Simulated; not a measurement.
SnS2 (CdI2 type)

```
CELL_PARAMETERS angstrom
      3.66069     0.00000     0.00000
     -1.83035     3.17025     0.00000
      0.00000     0.00000     5.96515
ATOMIC_POSITIONS crystal
  Sn 0.00000 0.00000 0.00000
  S  0.33333 0.66667 0.24552
  S  0.66667 0.33333 0.75448
```

Grid over V/V₀ and (c/a)/(c/a)₀, subscript 0 meaning the relaxed cell; the conventional c axis lies along z; no internal relaxation.

Calculation: r2SCAN+rVV10 (plane waves to 500 eV, PAW, scalar-relativistic). k mesh 10×10×6 (Γ-centred), Fermi-Dirac smearing 0.05 eV. Stress and pressure are positive under compression. As the atoms are clamped, bonds stretch with the cell, which overstates energies and stresses. SnS2 was relaxed with its symmetry unable to fall.

Changes of σzz − σxx (GPa) from the point V/V₀ = 1.000, (c/a)/(c/a)₀ = 1.000 when one coordinate moves alone (two changes are said to add if the coupling is within 5 % of the smaller one, nearly so within 20 %):

```csv
point,change
"V/V₀ = 1.000, (c/a)/(c/a)₀ = 0.960",3.05
"V/V₀ = 1.000, (c/a)/(c/a)₀ = 0.980",1.57
"V/V₀ = 0.920, (c/a)/(c/a)₀ = 1.000",-1.02
"V/V₀ = 0.960, (c/a)/(c/a)₀ = 1.000",-0.45
"V/V₀ = 1.040, (c/a)/(c/a)₀ = 1.000",0.35
"V/V₀ = 1.080, (c/a)/(c/a)₀ = 1.000",0.63
"V/V₀ = 1.000, (c/a)/(c/a)₀ = 1.020",-1.67
"V/V₀ = 1.000, (c/a)/(c/a)₀ = 1.040",-3.42
```

Task: What is the change at V/V₀ = 0.920, (c/a)/(c/a)₀ = 1.020, where both move, and how far is it from the sum?

Result: The sum of the single changes is -1.02 + (-1.67) = -2.69; the calculation gives -2.80, so the coupling contributes -0.11 (under 20 % of the smaller single change, nearly additive).

(Under strain, the slope of the energy per volume gives the stress and its curvature an elastic modulus.)
